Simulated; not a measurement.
The relaxed structure here is a generated cell of TiC: the first start was made by placing the elements on the sites of a structure type, and the end was not matched to a known phase here, so it may be hypothetical. Known forms of TiC include space group No. 225.

The end point of a relaxation of TiC. Space group P6₃/mmc (No. 194), NiAs type. All values below come from r2SCAN (plane waves to 500 eV, PAW, scalar-relativistic).

```cif
data_C2Ti2
_chemical_formula_sum 'Ti2 C2'
_space_group_name_H-M_alt 'P 1'
_space_group_IT_number 1
_cell_length_a 3.14548
_cell_length_b 3.14548
_cell_length_c 4.72437
_cell_angle_alpha 90.000
_cell_angle_beta 90.000
_cell_angle_gamma 120.000
loop_
_space_group_symop_operation_xyz
  'x, y, z'
loop_
_atom_site_label
_atom_site_type_symbol
_atom_site_fract_x
_atom_site_fract_y
_atom_site_fract_z
_atom_site_occupancy
Ti1 Ti 0.33333 0.66667 0.25000 1
Ti2 Ti 0.66667 0.33333 0.75000 1
C1 C 0.00000 0.00000 0.50000 1
C2 C 0.00000 0.00000 0.00000 1
```

```yaml
volume_per_atom: 10.12 Å³
band_gap: no gap (metallic)
Density of states at the Fermi level: about 0.14 states/eV/atom (0.05 eV Fermi–Dirac broadening, 17×17×10 k-mesh)
shortest_distances: C–Ti 2.17 Å; C–C 2.36 Å; Ti–Ti 2.98 Å
k-mesh: 17×17×10
```

No spin polarisation in the result.

The run could not lose the symmetry of its start; a randomly shaken copy of 8 atoms returns to this structure.
